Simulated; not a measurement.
# Energy ranking of LaPSe₄ structures

Theory: DFT PBE, scalar-relativistic, plane waves, PAW. All cells share a 420 eV cutoff and Γ-centred k meshes spaced at most about 0.3 Å⁻¹ (about 0.25 or finer for metals, 2π included). No spin polarisation.

Formation energies are uncorrected and refer to the elements' standard structures at the same level. The references include black phosphorus.

All energies are static (0 K, no zero-point motion). Larger cells and other orderings weren't all tried, so the list isn't exhaustive. Kohn–Sham gaps at this level usually fall short of measured ones. The reference forms of P and Se are held partly by dispersion forces, which this level lacks.

Invented guesses were relaxed alike, and ends that match in structure were merged. ΔE counts from the first row. Coordination counts Se atoms around La and P (those within 1.25 times the shortest such distance or 1.15 times the sum of covalent radii; a plus sign parts nearer from farther groups). The ends were matched against large subsets of the Crystallography Open Database and the Materials Project, so a missing match doesn't prove that a structure is unreported.

```json
{"#": "1", "reached from": "BPS4 type (I222)", "type and space group": "I222 (No. 23)", "atoms": "6", "Å³/atom": "28.1", "coordination": "La 8, P 4", "ΔE (meV/atom)": "0", "gap on mesh (eV)": "0.00", "in databases": "no match"}
{"#": "2", "reached from": "a cell proposed by chemical analogy", "type and space group": "Cmcm (No. 63)", "atoms": "12", "Å³/atom": "30.0", "coordination": "La 8, P 4", "ΔE (meV/atom)": "14", "gap on mesh (eV)": "0.22", "in databases": "no match"}
{"#": "3", "reached from": "InPS4 type (I-4)", "type and space group": "I-4 (No. 82)", "atoms": "6", "Å³/atom": "28.5", "coordination": "La 4+4, P 4", "ΔE (meV/atom)": "59", "gap on mesh (eV)": "0.89", "in databases": "no match"}
```

The lowest: Space group I222 (No. 23), orthorhombic, a = 6.125 Å, b = 7.201 Å, c = 7.656 Å. La has 8 Se at 3.08–3.23 Å and 2 P at 3.83 Å; around P lie 4 Se at 2.23 Å and 2 La at 3.83 Å; around Se lie 1 P at 2.23 Å and 2 La at 3.08–3.23 Å. Its energy over the elements is −0.88 eV/atom. It lies below the elements, which doesn't yet make it stable against other compounds or structures. An observed structure of this formula, if there is one, may be missing.

```
CELL_PARAMETERS angstrom
-3.06265 3.60049 3.82816
3.06265 -3.60049 3.82816
3.06265 3.60049 -3.82816
ATOMIC_POSITIONS crystal
La 0.00000 0.00000 0.00000
P 0.50000 0.50000 0.00000
Se 0.84226 0.88904 0.38510
Se 0.49606 0.11096 0.95322
Se 0.15774 0.54284 0.04678
Se 0.50394 0.45716 0.61490
```

The second: Space group Cmcm (No. 63), orthorhombic, a = 9.478 Å, b = 7.901 Å, c = 9.603 Å. La has 8 Se at 3.09–3.28 Å; P has 4 Se at 2.21–2.26 Å; around Se on its first site lie 1 P at 2.21 Å and 2 La at 3.09–3.28 Å; Se on its second site has 1 P at 2.26 Å, 1 Se at 2.95 Å and 2 La at 3.09–3.11 Å. Counting Se atoms around La and P, the first and the second both have La 8, P 4. Cells relaxed within their symmetry can be saddle points.

```yaml
crystal:
  lattice:
    - [4.73899, -3.95028, 0.00000]
    - [4.73899, 3.95028, 0.00000]
    - [0.00000, 0.00000, 9.60327]
  atoms:
    - { symbol: La, position: [0.66309, 0.33691, 0.25000] }
    - { symbol: La, position: [0.33691, 0.66309, 0.75000] }
    - { symbol: P, position: [0.85265, 0.14735, 0.75000] }
    - { symbol: P, position: [0.14735, 0.85265, 0.25000] }
    - { symbol: Se, position: [0.20564, 0.17119, 0.75000] }
    - { symbol: Se, position: [0.82881, 0.79436, 0.75000] }
    - { symbol: Se, position: [0.66397, 0.33603, 0.57371] }
    - { symbol: Se, position: [0.66397, 0.33603, 0.92629] }
    - { symbol: Se, position: [0.79436, 0.82881, 0.25000] }
    - { symbol: Se, position: [0.17119, 0.20564, 0.25000] }
    - { symbol: Se, position: [0.33603, 0.66397, 0.07372] }
    - { symbol: Se, position: [0.33603, 0.66397, 0.42629] }
```

Some candidate types were left out of the draw beforehand, so a known form may be missing.
